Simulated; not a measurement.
## (Pt,Au) mixing in the structure of FePt

Theory: DFT PBEsol, scalar-relativistic, plane waves, PAW. Settings: 420 eV cutoff, 10×10×10 k-mesh, Gaussian smearing of 0.10 eV, collinear spin.

Reference structure (relaxed):

```yaml
crystal:
  lattice:
    - [0.00000, 0.00000, 3.71532]
    - [-2.68846, -2.68846, 0.00000]
    - [5.37777, -2.68932, 0.00000]
  atoms:
    - { symbol: Fe, position: [0.00000, 0.00000, 0.00000] }
    - { symbol: Fe, position: [0.00000, 0.33333, 0.66667] }
    - { symbol: Fe, position: [0.00000, 0.66667, 0.33333] }
    - { symbol: Pt, position: [0.50000, 0.16667, 0.33333] }
    - { symbol: Pt, position: [0.50000, 0.50000, 0.00000] }
    - { symbol: Pt, position: [0.50000, 0.83333, 0.66667] }
```

Au takes some of the 3 Pt sites (atoms counted from 1 in the order above); cell and atoms are relaxed within the symmetry of each ordered start. The mixing energy is per mixed site over the two end members in this structure and cell, which needn't be the stable phases, so a gain doesn't show that the mixture is stable. These are small ordered cells, not random alloys.

Spin–orbit coupling is left out, which can shift energies with elements as heavy as these.

(1) Give the relaxed cell with Au on sites 5 6.

## Answers

(1)
```yaml
crystal:
  lattice:
    - [0.00000, 0.00000, 3.84512]
    - [-2.71132, -2.71132, 0.00000]
    - [5.40227, -2.69095, 0.00000]
  atoms:
    - { symbol: Fe, position: [0.00000, 0.00561, 0.01121] }
    - { symbol: Fe, position: [0.00000, 0.32773, 0.65546] }
    - { symbol: Fe, position: [0.00000, 0.66667, 0.33333] }
    - { symbol: Pt, position: [0.50000, 0.16667, 0.33333] }
    - { symbol: Au, position: [0.50000, 0.50082, 0.00164] }
    - { symbol: Au, position: [0.50000, 0.83251, 0.66502] }
```
Mixing energy -4.5 meV/site, space group Cmmm (65).

Cost: 4 runs of about 21 core-minutes in all, on Intel Xeon 6975P-C (Granite Rapids) (shared hosts).